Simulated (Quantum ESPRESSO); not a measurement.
# How field gradients follow strain in Si(CN2)2 (Pn-3m)

```
C2N4Si
1.0
    6.68438     0.00000     0.00000
    0.00000     6.68438     0.00000
    0.00000     0.00000     6.68438
Si C N
2 4 8
Direct
  0.50000   0.50000   0.50000
  0.00000   0.00000   0.00000
  0.75000   0.25000   0.25000
  0.25000   0.25000   0.75000
  0.25000   0.75000   0.25000
  0.75000   0.75000   0.75000
  0.14554   0.85446   0.14554
  0.64554   0.64554   0.64554
  0.85446   0.14554   0.14554
  0.35446   0.35446   0.64554
  0.14554   0.14554   0.85446
  0.64554   0.35446   0.35446
  0.85446   0.85446   0.85446
  0.35446   0.64554   0.35446
```
The cell comes from the Materials Project (a computed structure). It is Si(CN2)2 in Pn-3m; whether this form has been observed was not checked. Stability against distortions was not tested.

Isotropic strain: all lattice vectors are scaled together, so the volume changes by about three times as much; fractional positions kept.

Method: field gradients by the PAW reconstruction of the field gradient on a scalar-relativistic PBE ground state (a modified build of Quantum ESPRESSO, JTH datasets), 25 Ha, k-mesh 4×4×4 through Γ. Values are those of the named site's first atom. Cores are frozen. Against all-electron runs on small test molecules, this scheme's |Vzz| missed by −6 % on Si, +9 % on C, under 1 % on N.

```json
[
 {"lattice scale factor": "0.98", "Vzz C (a.u.)": "-0.500", "Vzz N (a.u.)": "0.283"},
 {"lattice scale factor": "1", "Vzz C (a.u.)": "-0.469", "Vzz N (a.u.)": "0.351"},
 {"lattice scale factor": "1.02", "Vzz C (a.u.)": "-0.437", "Vzz N (a.u.)": "0.418"}
]
```
